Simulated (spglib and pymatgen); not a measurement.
Simulated powder pattern, Co Kα, λ = 1.79026 Å (kinematic, ideal powder, no thermal factors, no anomalous dispersion; the 14 strongest lines at most, above 1 %, up to 2θ = 90°):

```json
[
 {"2θ (°)": "27.12", "I/Imax (%)": "100"},
 {"2θ (°)": "38.72", "I/Imax (%)": "84"},
 {"2θ (°)": "47.91", "I/Imax (%)": "29"},
 {"2θ (°)": "55.92", "I/Imax (%)": "14"},
 {"2θ (°)": "63.23", "I/Imax (%)": "39"},
 {"2θ (°)": "70.09", "I/Imax (%)": "30"},
 {"2θ (°)": "83.07", "I/Imax (%)": "9.7"},
 {"2θ (°)": "89.38", "I/Imax (%)": "21"}
]
```

**Question.** Which structure gives this pattern?
A. AlH3, R-3c, hexagonal axes (No. 167), a = b = 4.4074 Å, c = 11.7106 Å, α = β = 90.00°, γ = 120.00°
B. CsAu, Pm-3m (No. 221), a = b = c = 4.2828 Å, α = β = γ = 90.00°
C. CsH, Fm-3m (No. 225), a = b = c = 6.3825 Å, α = β = γ = 90.00°
D. CsH, Pm-3m (No. 221), a = b = c = 3.8184 Å, α = β = γ = 90.00°

**Answer.** D, CsH, Pm-3m (No. 221), a = b = c = 3.8184 Å, α = β = γ = 90.00°

Other candidates: CsAu, DFT-relaxed, Materials Project mp-2667; AlH3, DFT-relaxed, Materials Project mp-23933; CsH, DFT-relaxed, Materials Project mp-1057286.

The structure is the DFT-relaxed one (GGA, GGA+U or r2SCAN) of Materials Project entry mp-632319. Worked out with spglib and pymatgen to 0.01 Å.
